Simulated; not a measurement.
SiGe (P-6m2), relaxed with PBE (plane waves, PAW): a = 3.5955 Å, b = 3.5955 Å, c = 3.2805 Å, α = 90.00°, β = 90.00°, γ = 120.00°.

```
Property              Result
--------------------  ------
ΔH_f (eV/atom)          0.42
B₀ by P(V) fit (GPa)    66.2
```

Problem. The same phase is relaxed and computed with PBEsol in the same code. What are the cell and these values now?

Solution. a = 3.5564 Å, b = 3.5564 Å, c = 3.2298 Å, α = 90.00°, β = 90.00°, γ = 120.00°.

- ΔH_f (eV/atom): 0.35
- B₀ by P(V) fit (GPa): 72.8

Constructed cells (a structure type filled with these elements, in neither database checked): SiGe, P-6m2 (Ge on 1a, Si on 1f). All cells were relaxed under the symmetry of their starts (and spin orders); stability against distortions was not tested throughout. Spin–orbit coupling is left out wherever it is not named.

Potentials: the earlier of the program's two PAW sets. The files were generated under PBE; for other functionals the program regenerates the frozen cores, and for LDA and PBEsol the local potential too.

The program is a plane-wave DFT code.

B₀ is fitted to cells at 0.91 to 1.09 times the relaxed volume, with the shape relaxed at each volume. Their c/a falls in uneven jumps as the volume grows, under both functionals, so B₀ is rough and the difference between the two values may partly be scatter of the fit.

Formation energies count from the lowest solids of the elements computed at the same level, not from gases.
